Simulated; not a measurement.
A: CoPdO2 (delafossite type, space group R-3m), a = b = 2.8258 Å, c = 17.7543 Å, α = β = 90.00°, γ = 120.00°
B: TaGe2 (space group P6_222), a = b = 4.967 Å, c = 6.750 Å, α = β = 90.00°, γ = 120.00°
C: Sn (beta-Sn type, space group I4_1/amd), a = b = 5.886 Å, c = 3.184 Å, α = β = γ = 90.00°

Scan: energy against volume (even scaling of the relaxed cell, symmetry kept). All come from one method, each on a k mesh of its own. All were relaxed with their symmetry unable to fall. CoPdO2 is run without spin polarisation and with no Hubbard U. CoPdO2 (usually written PdCoO2) is a known metallic delafossite. Spin-orbit coupling is left out. TaGe2 is run without spin polarisation.

### Question
Put the candidates in order of bulk modulus at fixed cell shape (fitted), lowest first, for r2SCAN (plane waves to 500 eV, PAW, scalar-relativistic).

### Answer
C (54.1 GPa), B (165 GPa), A (235 GPa)

(Under strain, the slope of the energy per volume gives the stress and its curvature an elastic modulus.)
